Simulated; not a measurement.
SiB₂Mo₂:
```cif
data_B4Mo4Si2
_chemical_formula_sum 'Si2 Mo4 B4'
_space_group_name_H-M_alt 'Cmmm'
_space_group_IT_number 65
_space_group_name_Hall '-C 2 2'
_cell_length_a 3.06199
_cell_length_b 11.18245
_cell_length_c 3.14114
_cell_angle_alpha 90.000
_cell_angle_beta 90.000
_cell_angle_gamma 90.000
loop_
_atom_site_label
_atom_site_type_symbol
_atom_site_symmetry_multiplicity
_atom_site_Wyckoff_symbol
_atom_site_fract_x
_atom_site_fract_y
_atom_site_fract_z
_atom_site_occupancy
Si1 Si 2 a 0.00000 0.00000 0.00000 1
Mo1 Mo 4 j 0.50000 0.13662 0.50000 1
B1 B 4 i 0.00000 0.20762 0.00000 1
```
(The calculation used a cell of 5 atoms; values per cell refer to that cell.)

Relaxed at zero pressure with the unnamed program at the PBE level (PAW).

Question: The volume is lowered by 3 % and shape and atoms relax at that volume. What pressure results, and how do the axes share the change?

Answer: 8.4 GPa; a -0.8 %, b -1.2 %, c -1.0 %; the energy rises by 8 meV/atom.

Question: Give the new structure.

Answer: 
Space group Cmmm (No. 65); a = 3.0369 Å, b = 11.0428 Å, c = 3.1109 Å, α = β = γ = 90.00°

| atom | site | symmetry | x | y | z |
|---|---|---|---|---|---|
| Si | 2a | mmm | 0.0000 | 0.0000 | 0.0000 |
| Mo | 4j | m2m | 0.5000 | 0.1361 | 0.5000 |
| B | 4i | m2m | 0.0000 | 0.2069 | 0.0000 |

The phase is kept; no other phase was compared at this pressure.

The start of the workflow was typed in or built on a structure type; neither database checked (COD, Materials Project) lists it. Its standing as an ambient phase is unchecked. Symmetry was held in the PBE relaxation; whether a distortion lowers the energy is not shown. The run is not spin-polarised.

Potentials: the earlier of the program's two PAW sets.
